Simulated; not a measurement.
# ZrNbTe3: a first pass over candidate cells

The calculation used an electronic-structure code, DFT PBE, scalar-relativistic, plane waves, PAW. The screen uses 420 eV, coarse Γ-centred meshes (up to 0.6 Å⁻¹ on the start cell), Gaussian smearing of 0.2 eV, tolerances of 0.08 eV/Å and 0.8 GPa and 16 steps at most, with the symmetry of each start kept. No spin polarisation. Energies are free energies per atom, good to about 0.1 eV/atom between metallic cells, end volumes are rough, and groups of ends are read at 0.1 Å.

The candidates are structure types from databases with the species swapped, cells proposed by chemical analogy and random cells on Wyckoff sites, with guessed sizes.

| # | made from | sites | V start (Å³/atom) |
| --- | --- | --- | --- |
| 1 | random sites (Fmm2) | Zr 4a; Nb 4a; Te 8b, 4a | 29.7 |
| 2 | proposed by analogy (P2_1/m) | Zr 2e; Nb 2e; Te 2e, 2e, 2e | 26.1 |
| 3 | random sites (Cmmm) | Zr 2d; Nb 2b; Te 4k, 2c | 26.6 |
| 4 | random sites (P-6m2) | Zr 1a; Nb 1b; Te 3k | 27.4 |
| 5 | random sites (P6_3/mmc) | Zr 2c; Nb 2a; Te 6h | 26.8 |
| 6 | proposed by analogy (R3m) | Zr 3a; Nb 3a; Te 3a, 3a, 3a | 26.1 |
| 7 | KNbO3 cell (P4mm) | Zr 1a; Nb 1b; Te 1b, 2c | 22.3 |
| 8 | proposed by analogy (Cmcm) | Zr 4c; Nb 4a; Te 4c, 8f | 26.1 |
| 9 | proposed by analogy (P3m1) | Zr 1a; Nb 1c; Te 1b, 1c, 1b | 26.1 |
| 10 | proposed by analogy (P2_1/m) | Zr 2e; Nb 2e; Te 2e, 2e, 2e | 26.1 |
| 11 | HoBiTe3 cell (R3m) | Zr 3a; Nb 3a; Te 3a, 3a, 3a | 30.4 |
| 12 | random sites (R32) | Zr 3b; Nb 3a; Te 9d | 28.7 |
| 13 | NaOsO3 cell (Pm-3m) | Zr 1b; Nb 1a; Te 3d | 25.5 |
| 14 | random sites (P6/mmm) | Zr 1b; Nb 1a; Te 3f | 27.7 |
| 15 | random sites (C2/m) | Zr 2c; Nb 2a; Te 2d, 4i | 28.5 |
| 16 | random sites (P6/mmm) | Zr 2c; Nb 2e; Te 2d, 3g, 1b | 26.3 |
| 17 | random sites (Immm) | Zr 2a; Nb 2c; Te 2b, 4j | 30.9 |
| 18 | random sites (P4/mmm) | Zr 1a; Nb 1c; Te 2f, 1b | 32.3 |
| 19 | KNbO3 cell (Amm2) | Zr 2b; Nb 2a; Te 2b, 4d | 22.2 |
| 20 | random sites (P4/nmm) | Zr 2c; Nb 2c; Te 4e, 2b | 29.2 |
| 21 | MnCO3 cell (R-3c) | Zr 6a; Nb 6b; Te 18e | 26.4 |
| 22 | CeGa3Au cell (Cm) | Zr 2a; Nb 2a; Te 4b, 2a | 25.9 |
| 23 | SrGeAu3 cell (P4/nmm) | Zr 2a; Nb 2c; Te 4e, 2c | 26.9 |

Task: Which candidates end lowest after the short relaxation, and how do the others rank?

Result: The lowest end has space group P2_1/m (No. 11) and 26.4 Å³/atom; only candidate 2 reaches it. The lowest start before relaxing, candidate 9, ends 0.15 eV/atom higher, so unrelaxed energies would have misled. 1 other end lies within 0.1 eV/atom of it, so the top isn't resolved yet.

| # | E start (eV/atom) | E end (eV/atom) | end group | V end (Å³/atom) | finished | same end as |
| --- | --- | --- | --- | --- | --- | --- |
| 2 | 0.23 | 0.00 | P2_1/m | 26.4 | yes | - |
| 10 | 0.27 | 0.02 | P2_1/m | 26.8 | yes | - |
| 9 | 0.21 | 0.15 | P3m1 | 27.3 | yes | - |
| 11 | 0.39 | 0.22 | R3m | 26.9 | yes | - |
| 6 | 0.32 | 0.22 | R3m | 26.9 | yes | 11 |
| 8 | 0.39 | 0.25 | Cmcm | 25.9 | yes | - |
| 21 | 9.86 | 0.33 | R-3c | 25.1 | yes | - |
| 19 | 2.21 | 0.41 | Amm2 | 28.4 | stopped early | - |
| 3 | 2.84 | 0.46 | P4/mmm | 26.8 | yes | - |
| 22 | 1.24 | 0.46 | Cm | 33.9 | stopped early | - |
| 15 | 1.57 | 0.55 | C2/m | 26.3 | stopped early | - |
| 1 | 0.95 | 0.69 | Fmm2 | 26.3 | yes | - |
| 17 | 1.97 | 0.70 | Immm | 30.6 | yes | - |
| 7 | 2.08 | 0.81 | P4mm | 34.1 | yes | - |
| 12 | 1.32 | 0.81 | R32 | 32.8 | yes | - |
| 18 | 1.22 | 0.85 | P4/mmm | 36.1 | yes | - |
| 23 | 1.20 | 0.95 | P4/nmm | 27.5 | yes | - |
| 5 | 1.54 | 0.99 | P6_3/mmc | 29.2 | yes | - |
| 13 | 1.44 | 1.18 | Pm-3m | 31.0 | yes | - |
| 20 | 2.91 | 1.21 | P4/nmm | 35.7 | yes | - |
| 4 | 5.32 | 1.35 | P6/mmm | 34.0 | yes | - |
| 14 | 3.99 | 1.35 | P6/mmm | 34.0 | yes | 4 |
| 16 | 7.50 | 2.48 | P6/mmm | 59.1 | yes | - |

Energies count from the lowest end; groups are read at 0.1 Å. Cells stopped early, at the step cap or the time limit, are upper bounds. Ends are matched loosely, so a merged end can be a slightly distorted copy, and ends listed apart can be strained forms of one structure.

Weakly bound directions are ill-defined at this level, which has no dispersion term (P3m1, R3m), and this can change margins and order among such cells. Spin–orbit coupling, which can matter for Te, is left out. The runs shown took about 19 CPU minutes on Intel(R) Xeon(R) 6975P-C (Granite Rapids), a shared host. Some types were kept out of the candidates beforehand, so the set may lack a known form.
